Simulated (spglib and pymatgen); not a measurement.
# ZrS2 in P-3m1

Space group P-3m1 (No. 164); a = b = 3.6914 Å, c = 6.0411 Å, α = β = 90.00°, γ = 120.00°

```csv
atom,site,symmetry,x,y,z
Zr,1a,-3m.,0.0000,0.0000,0.0000
S,2d,3m.,0.3333,0.6667,0.2379
```

The cell is strained by +3 % along [110]; perpendicular directions and fractional coordinates are kept.

### Question
Give the symmetry of the changed crystal and its independent sites.

### Answer
Monoclinic, point group 2/m (order 4, from 12), Pearson symbol mS6. Geometry alone; nothing is said of energy. Sites in one of the equivalent settings:

Space group C2/m (No. 12); a = 6.394 Å, b = 3.802 Å, c = 6.041 Å, α = 90.00°, β = 90.00°, γ = 90.00°

```
atom  site  symmetry       x       y       z
----  ----  --------  ------  ------  ------
Zr      2a       2/m  0.0000  0.0000  0.0000
S       4i         m  0.3333  0.0000  0.2379
```

Coordinates from mp-1186 of the Materials Project (computed, not measured). (spglib and pymatgen; tolerance 0.01 Å.)
